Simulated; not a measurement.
With r²SCAN in a plane-wave PAW code, AlMo2N in the hexagonal phase (P6_3/mmc; Al on 2d, Mo on 4f, N on 2a) relaxes to a = 2.831 Å, c = 14.656 Å. Al has 12 nearest neighbours from 2.78 Å (anticuboctahedral); N has 6 nearest neighbours from 2.16 Å (octahedral). Against the elements it lies at -0.27 eV/atom, with no fitted shifts.

Electronic character: metallic (no gap). Gap from r²SCAN with spin–orbit coupling: none (metallic). The magnetic state found is non-magnetic (starting moments vanished).

An equation-of-state fit gives a bulk modulus of 2420 kbar. The relaxed-ion elastic constants in GPa are C11 = 307, C12 = 260, C13 = 148, C33 = 461, C44 = 60.9. The elastic constants imply a Debye temperature near 378 K. Bader charges are Al +0.89, Mo +0.27, N -1.43 e.

The start of the workflow was typed in or built on a structure type; neither database checked (COD, Materials Project) lists it. Its standing as an ambient phase is unchecked. The r²SCAN relaxation kept the symmetry of its start; its stability against distortions is not shown here. The workflow began spin-polarised and lost its moments. As this level gives no gap, shear constants depend on the k-mesh and smearing (Fermi–Dirac, 0.1 eV here). On the denser mesh and wider smearing of the elastic run this cell carries a stress of 0.6 GPa. The references are the lowest solids computed at this level, not always the standard phases (solids in place of the gases). Spin–orbit coupling is left out wherever it is not named.

Potentials: the earlier of the program's two PAW sets. The files were generated under PBE; for other functionals the program regenerates the frozen cores, and for LDA and PBEsol the local potential too.
